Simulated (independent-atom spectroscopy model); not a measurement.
Calculated thin-foil intensities (RBEB ionisation, xraylib yields and rates) for an ideal detector. Only a fixed set of main lines is modelled (Kα, Kβ; from Sc Lℓ, Lη, Lα, Lβ1-4,6,15, Lγ1-3; from Gd Mα and Mβ, which are rough), and Siegbahn partners within 80 eV are merged at their weighted mean. Lines under 0.5 % are left out. Conditions: 120 keV beam, spectrum up to 20 keV.

Problem. Which composition gives this spectrum?

| energy (keV) | relative intensity |
| --- | --- |
| 1.204 | 4.5 |
| 1.245 | 1.7 |
| 1.379 | 100.0 |
| 1.419 | 42.7 |
| 1.490 | 5.9 |
| 1.522 | 54.7 |
| 1.570 | 14.1 |
| 4.453 | 1.2 |
| 5.031 | 29.4 |
| 5.489 | 12.9 |
| 5.497 | 1.9 |
| 5.593 | 2.9 |
| 5.851 | 4.8 |
| 6.327 | 2.2 |
| 6.545 | 1.3 |
| 6.610 | 1.2 |
| 7.411 | 30.0 |
| 8.313 | 2.4 |
| 8.402 | 12.4 |
| 8.537 | 3.2 |
| 8.757 | 5.1 |
| 9.780 | 2.2 |
| 10.121 | 1.4 |
| 11.208 | 66.9 |
| 12.494 | 10.0 |
| 12.652 | 0.55 |

In this model the signal per atom, relative to the largest, is 0.610 for the peak at 1.379, 1.00 for the peak at 1.522, 0.537 for the peak at 5.031.

A. YbPrSe₃
B. Yb₂Pr₃Se₅
C. Yb₂Pr₃Se₄
D. Yb₂PrSe₂

Solution. A. Assignments: 1.204 Se Lℓ, 1.245 Se Lη, 1.379 Se Lα1,2, 1.419 Se Lβ1, 1.490 Se Lβ3,4, 1.522 Yb Mα1,2, 1.570 Yb Mβ, 4.453 Pr Lℓ, 5.031 Pr Lα1,2, 5.489 Pr Lβ1, 5.497 Pr Lβ4, 5.593 Pr Lβ3, 5.851 Pr Lβ2,15, 6.327 Pr Lγ1, 6.545 Yb Lℓ, 6.610 Pr Lγ2,3, 7.411 Yb Lα1,2, 8.313 Yb Lβ4, 8.402 Yb Lβ1, 8.537 Yb Lβ3, 8.757 Yb Lβ2,15, 9.780 Yb Lγ1, 10.121 Yb Lγ2,3, 11.208 Se Kα1,2, 12.494 Se Kβ1,3, 12.652 Se Kβ2. Intensity over signal per atom gives Se 100.0/0.610 ≈ 160, Yb 54.7/1.00 ≈ 55, Pr 29.4/0.537 ≈ 55, in the ratio 3 : 1 : 1.
